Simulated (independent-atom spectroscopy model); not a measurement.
Calculated: specular X-ray reflectivity by Parratt recursion with Névot-Croce roughness and Henke factors; no beam divergence or background; θ is the grazing angle of incidence, not 2θ. Photon energy 8047.8 eV (λ = 1.5406 Å).

Task: A film of ZnO lies on Si (density 2.33 g/cm³, roughness 0.64 nm). What thickness, density and surface roughness give this curve?

| θ (°) | log₁₀ R |
| --- | --- |
| 0.1 | -0.01 |
| 0.15 | -0.01 |
| 0.2 | -0.02 |
| 0.25 | -0.11 |
| 0.3 | -0.28 |
| 0.35 | -0.53 |
| 0.4 | -0.89 |
| 0.45 | -1.39 |
| 0.5 | -2.10 |
| 0.55 | -2.84 |
| 0.6 | -2.56 |
| 0.65 | -2.36 |
| 0.7 | -2.35 |
| 0.75 | -2.48 |
| 0.8 | -2.71 |
| 0.85 | -3.08 |
| 0.9 | -3.65 |
| 0.95 | -4.28 |
| 1 | -3.96 |
| 1.05 | -3.67 |
| 1.1 | -3.58 |
| 1.15 | -3.62 |
| 1.2 | -3.78 |
| 1.25 | -4.05 |
| 1.3 | -4.48 |
| 1.35 | -5.23 |
| 1.4 | -5.60 |
| 1.45 | -5.00 |
| 1.5 | -4.75 |
| 1.55 | -4.69 |
| 1.6 | -4.76 |
| 1.65 | -4.95 |
| 1.7 | -5.26 |
| 1.75 | -5.77 |
| 1.8 | -6.88 |
| 1.85 | -6.74 |
| 1.9 | -6.07 |
| 1.95 | -5.86 |
| 2 | -5.83 |
| 2.05 | -5.92 |

Result: The curve was made with thickness 9.85 nm, density 5.36 g/cm³ and roughness 0.76 nm. In a fit the fringe spacing fixes the thickness, the fringe contrast, and the critical angle where the film's is the higher one, the density, and the decay at high angle the roughness. Three successive clear minima on this grid, from 0.95° to 1.8°, give λ/(2Δsin θ) ≈ 10 nm without a refraction correction.
